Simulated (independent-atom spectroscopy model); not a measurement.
## Cs₂CuBr₄: electron backscattering and penetration

Material: Cs₂CuBr₄, density 4.053 g/cm³ (from a DFT-relaxed cell). Simulated by single-scattering Monte Carlo in a thick homogeneous target (6000 tracks per energy, so values carry statistical noise): Dirac partial-wave elastic cross sections of free atoms and continuous slowing down by the Joy-Luo formula, without straggling or secondary electrons. Tracks are followed down to 3 % of the beam energy or 100 eV, whichever is larger.

Beam tilt 45° from the normal.

```tsv
beam (keV)	backscatter coefficient	mean exit energy / beam energy	depth holding 99 % of tracks (nm)	median deposition depth (nm)	radius holding 90 % of exits (nm)
2	0.45	0.72	68	17	36
3	0.46	0.73	120	30	66
25	0.48	0.77	3200	900	1800
```

Run: 0.93 s of CPU time on 1 thread of Intel(R) Xeon(R) Processor @ 2.60GHz (shared host), peak memory 0.87 GiB.
